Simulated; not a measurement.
Sn4F3 and its competing phases

Computed with DFT PBE, scalar-relativistic, plane waves, PAW. All cells share a 420 eV cutoff and Γ-centred k meshes spaced about 0.3 Å⁻¹ or finer (0.25 for metals, 2π included). No spin polarisation.

The zero of energy is the elements' standard structures at the same level (F₂ as a molecule); no fitted shifts are applied. The references include grey tin.

Temperature and zero-point effects are left out.

The competitors are the elements and 4 reference phases of this chemical system (from databases or known types: Sn3F8, SnF2, SnF3, SnF4), relaxed at the same level; other known phases may be missing.

The candidate was reached from: a cell proposed by chemical analogy.

Space group P4/nmm:1 (No. 129). a = 4.114 Å, b = 4.114 Å, c = 17.255 Å, α = 90.00°, β = 90.00°, γ = 90.00°
```csv
atom,site,symmetry,x,y,z
Sn,2c,4mm,0.5000,0.0000,0.0867
Sn,2c,4mm,0.0000,0.5000,0.2621
Sn,2c,4mm,0.0000,0.5000,0.6366
Sn,2c,4mm,0.0000,0.5000,0.4566
F,2a,-4m2,0.5000,0.5000,0.0000
F,4f,2mm.,0.5000,0.5000,0.8269
```

The lowest competing mixture at this composition:

```csv
phase,space group,source,share of atoms,ΔE_f (eV/atom)
Sn,-,element,0.3571,0.000
SnF2,P2_12_12_1 (No. 19),COD,0.6429,-2.266
```

Question: What are the hull's energy here, the candidate's formation energy and its margin?

Answer: The hull lies at -1.457 eV/atom, the weighted sum of the last column. The candidate has -1.316 eV/atom, which is 141 meV/atom above it. The candidate matches no cell in the subsets of the Crystallography Open Database and the Materials Project at hand. It is metastable at best. Phonons aren't part of this comparison.
